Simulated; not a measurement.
According to the unnamed program at the r²SCAN level (PAW), HfBrN in the orthorhombic phase (Pmmn; Hf on 2b, Br on 2a, N on 2a) relaxes to a = 3.569 Å, b = 4.110 Å, c = 8.984 Å. Br has 2 nearest neighbours from 2.74 Å (bent). Its formation energy from the elements is -1.90 eV/atom, with no fitted shifts.

It is gapped at this level: 2.52 eV (direct). The valence maximum lies at Γ and the conduction minimum at Γ.

The first step of the workflow began from a Materials Project structure, measured or hypothetical; the Crystallography Open Database files this formula in space group No. 59, but the cells were not matched. Whether it is the stable phase at ambient conditions was not checked. The cell was relaxed with r²SCAN under the symmetry of its start; its stability against distortions is not shown here. No spin polarisation was allowed. A crystal of weakly bound layers computed without a dispersion correction: the cell and the soft elastic constants depend strongly on that. The references are the lowest solids computed at this level, not always the standard phases (solids in place of the gases). Spin–orbit coupling is left out wherever it is not named.

Potentials: the later of the program's two PAW sets.
